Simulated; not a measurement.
TiSi (CsCl type, Pm-3m) at seven volumes, the unnamed program at the r²SCAN level (PAW), scaled uniformly. One row is withheld.

| V (Å³/atom) | P (GPa) |
|---|---|
| 13.557 | 15.17 |
| 14.004 | ? |
| 14.451 | 4.19 |
| 14.898 | 0.00 |
| 15.344 | -3.69 |
| 15.791 | -6.89 |
| 16.238 | -9.63 |

Q: Fit the shown pressures and predict the withheld one.

A: Third-order Birch–Murnaghan: P = (3/2)B₀(x^(7/2) − x^(5/2))[1 + (3/4)(B′ − 4)(x − 1)] with x = (V₀/V)^(2/3). Least squares on the six rows gives V₀ = 14.893 Å³/atom, B₀ = 132.8 GPa, B′ = 4.12. At V = 14.004, x = 1.0419 and P = 9.28 GPa. The run itself gave 9.22 GPa.

The cell is a constructed one: a structure type filled with these elements; neither database checked (COD, Materials Project) lists it. COD files the formula under space group No. 25. Its standing as an ambient phase is unchecked. The cell was relaxed with r²SCAN under the symmetry of its start. At this level the phase is mechanically unstable. No spin polarisation was allowed.

Potentials: the earlier of the program's two PAW sets. The files were generated under PBE; for other functionals the program regenerates the frozen cores, and for LDA and PBEsol the local potential too.
